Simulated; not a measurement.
Na₂PdC₂:
```cif
data_C2Na2Pd
_chemical_formula_sum 'Na2 Pd1 C2'
_space_group_name_H-M_alt 'P-3m1'
_space_group_IT_number 164
_space_group_name_Hall '-P 3 2"'
_cell_length_a 4.51560
_cell_length_b 4.51560
_cell_length_c 5.26110
_cell_angle_alpha 90.000
_cell_angle_beta 90.000
_cell_angle_gamma 120.000
loop_
_atom_site_label
_atom_site_type_symbol
_atom_site_symmetry_multiplicity
_atom_site_Wyckoff_symbol
_atom_site_fract_x
_atom_site_fract_y
_atom_site_fract_z
_atom_site_occupancy
Na1 Na 2 d 0.66667 0.33333 0.27976 1
Pd1 Pd 1 a 0.00000 0.00000 0.00000 1
C1 C 2 c 0.00000 0.00000 0.37947 1
```

Relaxed at zero pressure with PBE in a plane-wave PAW code.

### Question
The volume is lowered by 3 % and shape and atoms relax at that volume. What pressure results, and how do the axes share the change?

### Answer
1.0 GPa; a -1.4 %, b -1.4 %, c -0.2 %; the energy rises by 2 meV/atom.

### Question
Give the new structure.

### Answer

Space group P-3m1 (No. 164); a = 4.4509 Å, b = 4.4509 Å, c = 5.2528 Å, α = 90.00°, β = 90.00°, γ = 120.00°

```csv
atom,site,symmetry,x,y,z
Na,2d,3m.,0.6667,0.3333,0.2815
Pd,1a,-3m.,0.0000,0.0000,0.0000
C,2c,3m.,0.0000,0.0000,0.3794
```

The phase is kept; no other phase was compared at this pressure.

The workflow started from a Materials Project entry (that database holds measured and hypothetical structures alike); the Crystallography Open Database copy checked does not list it. Its standing as an ambient phase is unchecked. The cell was relaxed with PBE under the symmetry of its start; its stability against distortions is not shown here. No spin polarisation was allowed.

Potentials: the later of the program's two PAW sets.
